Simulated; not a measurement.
Ta$_{2}$Te$_{3}$ in space group C2/m (No. 12; Pearson symbol mS20), PBE (plane waves, PAW), all energies at zero smearing, with the estimated change up to a 700 eV cutoff added, with one set of potentials and settings (totals compare only within such a set). Cell of 10 atoms (4 Ta, 6 Te): -81612.339 eV.

```csv
element,reference phase,E (eV/atom)
Ta,"Im-3m, 1 atoms in the cell",-9932.2522
Te,"P3_221, 3 atoms in the cell",-6979.9590
```

Formation energy per atom, worked out: (-81612.339 − 4×(-9932.2522) − 6×(-6979.9590))/10 = -0.358 eV/atom (-35 kJ per mol of atoms), at 0 K, without zero-point energy or fitted corrections.

The workflow started from a Materials Project entry (that database holds measured and hypothetical structures alike); the Crystallography Open Database files this formula in space group No. 12, but the cells were not matched. Its standing as an ambient phase is unchecked. Symmetry was held in the PBE relaxation; its stability against distortions is not shown here. No spin polarisation was allowed. A crystal of weakly bound layers computed without a dispersion correction: the cell and the soft elastic constants depend strongly on that. The references are the lowest solids computed at this level, not always the standard phases. Scalar-relativistic: spin–orbit coupling is off unless named, which matters more the heavier the elements.

Potentials: the later of the program's two PAW sets.
